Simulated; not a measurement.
WS$_{2}$ in space group P-6m2 (No. 187; W on 1a, S on 2h) at seven volumes, the unnamed program at the PBE+D3(BJ) level (PAW), shape and atoms relaxed at each. One row is withheld.

```
V (Å³/atom)  P (GPa)
-----------  -------
17.512          6.04
18.090          3.21
18.667          1.17
19.244         -0.06
19.822             ?
20.399         -1.55
20.976         -1.69
```

Fit the shown pressures and predict the withheld one.

P = (3/2)B₀(x^(7/2) − x^(5/2))[1 + (3/4)(B′ − 4)(x − 1)] with x = (V₀/V)^(2/3). Least squares on the six rows gives V₀ = 19.173 Å³/atom, B₀ = 38.5 GPa, B′ = 13.42. At V = 19.822, x = 0.9781 and P = -1.01 GPa. The run itself gave -1.11 GPa.

The first step of the workflow began from a Materials Project structure, measured or hypothetical; the Crystallography Open Database copy checked does not list it. It is not the phase usual at ambient conditions (space group No. 194). The cell keeps a stress of up to 0.3 GPa. The cell was relaxed with PBE+D3(BJ) under the symmetry of its start. At this level the phase is mechanically unstable. No spin polarisation was allowed. Scalar-relativistic: spin–orbit coupling is off unless named, which matters more the heavier the elements.

Potentials: the later of the program's two PAW sets.
